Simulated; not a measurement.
YNi2P2:
```
CELL_PARAMETERS angstrom
     -1.93949     1.93949     4.70629
      1.93949    -1.93949     4.70629
      1.93949     1.93949    -4.70629
ATOMIC_POSITIONS crystal
  Y  0.00000 0.00000 0.00000
  Ni 0.25000 0.75000 0.50000
  Ni 0.75000 0.25000 0.50000
  P  0.37643 0.37643 0.00000
  P  0.62357 0.62357 0.00000
```

Relaxed with PBE. Special points in fractions of this cell's reciprocal vectors: Γ (0.000, 0.000, 0.000); X (0.000, 0.000, 0.500); P (0.250, 0.250, 0.250); N (0.000, 0.500, 0.000); M (0.500, 0.500, -0.500); S (0.292, 0.708, -0.292); S0 (-0.292, 0.292, 0.292); R (-0.085, 0.085, 0.500); G (0.500, 0.500, -0.085).

### Question
List the band energies nearest the Fermi level at these points for PBE (plane waves, PAW).

### Answer
In eV from the Fermi level; about four levels below and three above (degenerate sets whole), none deeper than 8.9 eV; points with the same levels are listed once.

```tsv
k	below	above
Γ	-1.76 -1.76 -1.66 -1.21 -0.93	0.15 0.15 2.44
X	-1.94 -1.91 -0.84 -0.70	0.85 3.42 3.42
P	-1.93 -1.92 -0.75 -0.75	0.55 3.96 4.33
N	-2.45 -2.45 -2.24 -1.91 -1.10	0.05 0.47 0.99
M	-1.47 -1.47 -1.34 -0.93	0.08 1.32 1.82 1.82
S	-2.25 -1.09 -1.02 -0.85	1.16 1.42 2.13
R	-1.90 -1.57 -0.83 -0.66	0.91 3.14 3.27
```

Space group I4/mmm. The workflow started from a Materials Project entry (that database holds measured and hypothetical structures alike); the Crystallography Open Database files this formula in space group No. 139, but the cells were not matched. Whether it is the stable phase at ambient conditions was not checked. The PBE relaxation kept the symmetry of its start; of distortions, only those at the zone centre were tested. The run is not spin-polarised. Spin–orbit coupling is left out wherever it is not named.

Potentials: the later of the program's two PAW sets.
